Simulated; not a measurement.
CaF$_{2}$ (fluorite, Fm-3m) under volume change, DFT-r²SCAN with PAW potentials, scaled uniformly.

| V (Å³/atom) | E − E(relaxed) (meV/atom) | P (GPa) | gap on the k-mesh (eV) |
|---|---|---|---|
| 12.212 | 36.1 | 10.45 | 8.63 |
| 12.614 | 15.1 | 6.37 | 8.43 |
| 13.017 | 3.6 | 2.92 | 8.23 |
| 13.420 | 0.0 | 0.00 | 8.05 |
| 13.822 | 3.2 | -2.48 | 7.87 |
| 14.225 | 12.1 | -4.58 | 7.70 |
| 14.627 | 25.9 | -6.36 | 7.54 |

Problem. What does a third-order Birch–Murnaghan fit give for V₀, B₀ and B′?

Solution. V₀ = 13.42 Å³/atom, B₀ = 89.5 GPa, B′ = 4.5.

Problem. How does the gap respond to pressure near equilibrium?

Solution. dE_g/d ln V ≈ -6.0 eV, so dE_g/dP = −(dE_g/d ln V)/B₀ ≈ 67 meV/GPa (for the gap sampled on this mesh).

The cell was relaxed with r²SCAN under the symmetry of its start.

Potentials: the earlier of the program's two PAW sets. The files were generated under PBE; for other functionals the program regenerates the frozen cores, and for LDA and PBEsol the local potential too.
